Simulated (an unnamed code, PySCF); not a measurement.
Problem. Find candidates with highest occupied level -15 to -10 eV (PBE0/def2-TZVPD, PySCF); vertical ionisation energy (to the doublet) 12 to 18 eV (CCSD(T)/CBS(def2-TZVPPD,def2-QZVPPD), the unnamed code).

Solution. This is not unique; one that fits is 

```tsv
substance	highest occupied level	vertical ionisation energy (to the doublet)	conditions
IPb+ (SMILES [I][Pb+])	-13.02 eV	15.11 eV	gas phase, geometry r2SCAN-D4/def2-TZVP; geometry B3LYP-D3(BJ)/def2-TZVP (unnamed code). Frozen core, no spin-orbit coupling
ClPb+ (SMILES [Cl][Pb+])	-14.58 eV	17 eV	gas phase, geometry B3LYP-D3(BJ)/def2-TZVP; geometry B3LYP-D3(BJ)/def2-TZVP (unnamed code). Frozen core, no spin-orbit coupling
IZn+ (SMILES [Zn+][I])	-13.21 eV	15.57 eV	gas phase, geometry B3LYP-D3(BJ)/def2-TZVP; geometry B3LYP-D3(BJ)/def2-TZVP (unnamed code). Frozen core, no spin-orbit coupling
ISn+ (SMILES [Sn+][I])	-13.37 eV	15.61 eV	gas phase, geometry B3LYP-D3(BJ)/def2-TZVP; geometry B3LYP-D3(BJ)/def2-TZVP (unnamed code). Frozen core, no spin-orbit coupling
ClZn+ (SMILES [Cl][Zn+])	-14.97 eV	17.64 eV	gas phase, geometry B3LYP-D3(BJ)/def2-TZVP; geometry B3LYP-D3(BJ)/def2-TZVP (unnamed code). Frozen core, no spin-orbit coupling
```

Stability and synthesis are not judged here.
